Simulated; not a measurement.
Fitting the r2SCAN energy curve of GdZn

```cif
data_structure
_symmetry_space_group_name_H-M 'Pm-3m'
_symmetry_Int_Tables_number 221
_cell_length_a 3.6180
_cell_length_b 3.6180
_cell_length_c 3.6180
_cell_angle_alpha 90.000
_cell_angle_beta 90.000
_cell_angle_gamma 90.000
_cell_volume 47.36
loop_
_atom_site_label
_atom_site_type_symbol
_atom_site_symmetry_multiplicity
_atom_site_Wyckoff_symbol
_atom_site_fract_x
_atom_site_fract_y
_atom_site_fract_z
_atom_site_occupancy
Gd1 Gd 1 a 0.00000 0.00000 0.00000 1
Zn1 Zn 1 b 0.50000 0.50000 0.50000 1
```

The cell was scaled at fixed shape and fractions and run with an electronic-structure code, built-in PAW, cutoff 500 eV; r2SCAN, k mesh 7 × 7 × 7 on the cell of 2 atoms, fermi-dirac occupations of 0.05 eV, collinear spin, ferromagnetic start, no spin-orbit coupling. The potentials were made for PBE. Energies are those that the program minimises, any entropy of the smearing included. For a metal such a mesh isn't converged to the digits shown. The magnetic state is the one that the start led to, which needn't be the lowest. Plain semilocal runs treat an open f shell poorly.

| V (Å³/atom) | energy over the lowest row (meV/atom) |
| --- | --- |
| 22.2589 | 5.03 |
| 22.7325 | 0.51 |
| 23.2061 | 0.00 |
| 23.6797 | 3.10 |
| 24.1533 | ? |
| 24.6269 | 18.81 |
| 25.1005 | 30.79 |

**Question.** Fit the third-order Birch-Murnaghan form, give V0, B0 and B′, and predict the energy left open.

**Answer.** With y = (V0/V)^(2/3), E = E0 + (9 V0 B0/16) [(y - 1)³ B′ + (y - 1)² (6 - 4y)]. Least squares through the rows shown give V0 = 23.0312 Å³/atom, E0 = -0.26 meV, B0 = 61.79 GPa (1 eV/Å³ = 160.218 GPa) and B′ = 4.01, with a largest miss of 0.01 meV. At V = 24.1533 the form with these constants gives 9.48 meV; the run gave 9.48 meV an atom. Other set-ups at this level, from all their volumes (Å³/atom, GPa): unnamed code, all-electron LAPW, scalar-relativistic: V0 23.039, B0 61.85.

Timing: of two timed runs behind this (r2SCAN equation of state; inputs of 2 atoms), the shorter took 1.9 min of wall time and the longer 2 min, on 2 threads of Intel Xeon Platinum 8375C (Ice Lake) or Intel Xeon at 2.5 GHz (Skylake/Cascade Lake). The hosts were shared, and the program was a development build.
